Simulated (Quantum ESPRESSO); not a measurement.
# BN (changed cell): field gradients at the nuclei

```
CELL_PARAMETERS angstrom
      0.00000     1.77674     1.83113
      1.83113     0.00000     1.83113
      1.83113     1.77674     0.00000
ATOMIC_POSITIONS crystal
  B  0.00000 0.00000 0.00000
  N  0.75000 0.75000 0.75000
```
The cell was made here from a computed Materials Project entry: strained by -2 % along the cube axis and by +1 % across it, atoms relaxed (PBE without dispersion, pw.x of a modified build of Quantum ESPRESSO, symmetry kept). The parent is BN in F-43m. Stability against distortions was not tested.

Principal values are ordered |Vxx| ≤ |Vyy| ≤ |Vzz|, η = (Vxx − Vyy)/Vzz, and C_Q = eQVzz/h is given by its size. Cores are frozen. Against all-electron runs on small test molecules, this scheme's |Vzz| missed by under 1 % on N.

Quadrupole moments taken as inputs (sizes, barn, from the tables of PySCF and pymatgen): ¹¹B 0.0406, ¹⁴N 0.0204.

Q: What do the calculations give at each independent site (field gradients by PBE PAW (JTH datasets; density from pw.x of Quantum ESPRESSO, gradients reconstructed from it by a script), 25 Ha, k-mesh 11×11×11 through Γ)?

A: 
```
site        site symmetry  Vzz (10²¹ V/m²)   η_Q       ∣C_Q∣ (MHz)
----------  -------------  ---------------  ----  ----------------
B (atom 1)           -4m2        under 0.2     –  under 0.19 (¹¹B)
N (atom 2)           -4m2            -0.47  0.00        0.23 (¹⁴N)
```
